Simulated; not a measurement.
**fluorite-structured PaH2: a workflow**

Level of theory: DFT, PBEsol, scalar-relativistic, collinear spin; plane waves to 420 eV with PAW datasets, Γ-centred 10×10×10 mesh, 0.05 eV Gaussian smearing. The datasets are the program's generated set soft_2.

This is a trial structure made by placing the elements on a prototype's sites, so it needn't be the stable form.

The first cell:

```xyz
3
Lattice="0.0000 2.8000 2.8000 2.8000 0.0000 2.8000 2.8000 2.8000 0.0000" Properties=species:S:1:pos:R:3 pbc="T T T"
Pa    0.0000    0.0000    0.0000
H     1.4000    1.4000    1.4000
H     4.2000    4.2000    4.2000
```

Starting moments (μB, in the order of the atoms): 2.0, 0.0, 0.0.

The first steps of the search for zero pressure:

```
run   level  k-mesh        kind  V (Å³/atom)  P (GPa)  gap on the mesh (eV)  largest moment (μB)
  1  PBEsol   6×6×6  fixed cell        14.63    -14.7                 metal                 0.84
  2  PBEsol   6×6×6  fixed cell        13.90    -12.2                 metal                 0.79
```

**Question.** At which volume does PBEsol reach zero pressure?

**Answer.** About 11.9 Å³/atom, about 19 % under the start.

The steps that followed:

```
run   level    k-mesh        kind  V (Å³/atom)  P (GPa)  E − E(final) (meV/atom)  gap on the mesh (eV)  largest moment (μB)
  3  PBEsol     6×6×6  fixed cell        13.21     -9.1                        –                 metal                 0.73
  4  PBEsol     6×6×6  fixed cell        12.55     -5.4                        –                 metal                 0.52
  5  PBEsol     6×6×6  fixed cell        11.92     -0.5                        –                 metal                 0.48
  6  PBEsol  10×10×10  fixed cell        11.92     -0.4                      0.1                 metal                 0.54
  7  PBEsol  10×10×10  fixed cell        11.87      0.1                      0.0                 metal                 0.54
```

Cell and atoms are those of this level's equilibrium.

The final structure (symmetry read at 0.01 Å). It takes space group Fm-3m (No. 225, cubic). Conventional cell: a = 5.223 Å, b = 5.223 Å, c = 5.223 Å, α = 90.00°, β = 90.00°, γ = 90.00°. Around Pa (site symmetry m-3m) lie 8 H at 2.26 Å. H (site symmetry -43m) is surrounded by 4 Pa at 2.26 Å. (Shells end 15 % past the nearest neighbour.)

```csv
atom,site,symmetry,x,y,z
Pa,4a,m-3m,0.0000,0.0000,0.0000
H,8c,-43m,0.2500,0.7500,0.7500
```

At the final geometry the gap, band path included, is zero (metallic) and the site spin moments are Pa 0.54 μB. The equation of state gives B0 = 108 GPa and B0′ = 3.6. Against the elements' standard states, run alike and uncorrected, the formation energy is -0.23 eV/atom. The runs in the table took roughly 0.5 core-minutes.

For elements this heavy, spin–orbit coupling would shift levels and gaps; it isn't included here. The run wasn't fully tested for a lower electronic state. Site moments are of spin, integrated over atomic spheres. Only parallel moments were tried, so the real magnetic order may be another.
